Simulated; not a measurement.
The relaxed structure here is a generated cell of SiNi: the first start was made by placing the elements on the sites of a structure type, and the end was not matched to a known phase here, so it may be hypothetical. Known forms of SiNi include space group No. 62.

One stationary structure of SiNi. These are r2SCAN (plane waves to 500 eV, PAW, scalar-relativistic) values and carry that method's errors.

```xyz
6
Lattice="4.8015 0.0000 0.0000 -2.4008 4.1582 0.0000 0.0000 0.0000 3.7951" Properties=species:S:1:pos:R:3 pbc="T T T"
Ni     2.4008     0.0000     0.0000
Ni     1.2004     2.0791     0.0000
Ni    -1.2004     2.0791     0.0000
Si     0.0000     0.0000     0.0000
Si     0.0000     2.7722     1.8976
Si     2.4008     1.3861     1.8976
```

### Question
Determine the symmetry and give the standard cell with its independent sites.

### Answer
Space group P6/mmm (No. 191); a = 4.8015 Å, b = 4.8015 Å, c = 3.7951 Å, α = 90.00°, β = 90.00°, γ = 120.00°

```
atom  site  symmetry       x       y       z
----  ----  --------  ------  ------  ------
Ni      3f       mmm  0.0000  0.5000  0.0000
Si      1a     6/mmm  0.0000  0.0000  0.0000
Si      2d      -6m2  0.3333  0.6667  0.5000
```

This is the AFLOW prototype AB_hP6_191_f_ad (B35, as in CoSn).

### Question
Give the shortest distances between elements (the closest pairs, up to four, under 3.6 Å).

### Answer
Ni–Si 2.35 Å; Ni–Ni 2.40 Å; Si–Si 2.77 Å.

The volume per atom is 12.63 Å³, the band gap is no gap (metallic) and the density of states at the Fermi level comes out as about 0.39 states/eV/atom (0.05 eV Fermi–Dirac broadening, 11×11×12 k-mesh). The magnetic moment comes out as net 0.06 μB/atom, ferromagnetic.

Spin state reached: ferromagnetic (net 0.06 μB/atom), from parallel starting moments; other spin orders were not run from this start. r2SCAN tends to overstate moments in metals.

The run could not lose the symmetry of its start: the end is stationary, and may be a saddle point rather than a minimum.

All atoms sit on sites fixed by symmetry, so only the cell could relax.
